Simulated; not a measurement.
CoPdO2 (delafossite type, space group R-3m)

```
CELL_PARAMETERS angstrom
      1.43097     0.82617     5.94471
     -1.43097     0.82617     5.94471
      0.00000    -1.65234     5.94471
ATOMIC_POSITIONS crystal
  Pd 0.00000 0.00000 0.00000
  Co 0.50000 0.50000 0.50000
  O  0.11283 0.11283 0.11283
  O  0.88717 0.88717 0.88717
```

Scan: atom 4 (O, nearest neighbour Co at 1.911 Å; its periodic images, 2.9 Å or more away, move with it) is displaced along Cartesian x, direction (1.000, 0.000, 0.000) in Cartesian axes, by s. The other atoms stay.

Computed with PBE (plane waves to 420 eV, PAW, scalar-relativistic). k mesh 13×13×13 (Γ-centred), Fermi-Dirac smearing 0.05 eV. The energy includes the smearing's −TS. With partly filled bands, energies and forces of such displacements shift with the k mesh and the smearing. On this mesh the relaxed cell isn't quite at rest: it carries a pressure of 0.1 GPa (compression positive) at the zero of the scan. CoPdO2 is run without spin polarisation and with no Hubbard U. CoPdO2 was placed on the delafossite prototype; in this space group it isn't among the measured cells at hand, so whether it has been observed is unchecked. CoPdO2 was relaxed with its symmetry unable to fall. The zero of ΔE is the undisplaced structure. The last digit holds for this mesh only.

```json
[
 {"s (Å)": "-0.190", "ΔE (meV/cell)": "267.7"},
 {"s (Å)": "-0.152", "ΔE (meV/cell)": "171.4"},
 {"s (Å)": "-0.114", "ΔE (meV/cell)": "withheld"},
 {"s (Å)": "-0.076", "ΔE (meV/cell)": "42.9"},
 {"s (Å)": "-0.038", "ΔE (meV/cell)": "10.7"},
 {"s (Å)": "0.000", "ΔE (meV/cell)": "0.0"},
 {"s (Å)": "0.038", "ΔE (meV/cell)": "10.7"},
 {"s (Å)": "0.076", "ΔE (meV/cell)": "42.9"},
 {"s (Å)": "0.114", "ΔE (meV/cell)": "withheld"},
 {"s (Å)": "0.152", "ΔE (meV/cell)": "171.4"},
 {"s (Å)": "0.190", "ΔE (meV/cell)": "267.7"}
]
```

Q: Fit an even polynomial form (powers 2, 4) to the given rows and predict ΔE at s = 0.114.

A: Least squares on the 9 given rows: ΔE = (7425)·s² + (-273.9)·s⁴, in meV/cell with s in Å; root-mean-square residual 0.02 meV/cell. At 0.114 the fit gives 96.4 meV/cell; the calculation gives 96.4 meV/cell, the same to the digits shown. The quadratic term alone would give 96.5 meV/cell.

(For displaced atoms, the force is minus the slope of the energy, and its curvature is a force constant, which sets phonon frequencies.)
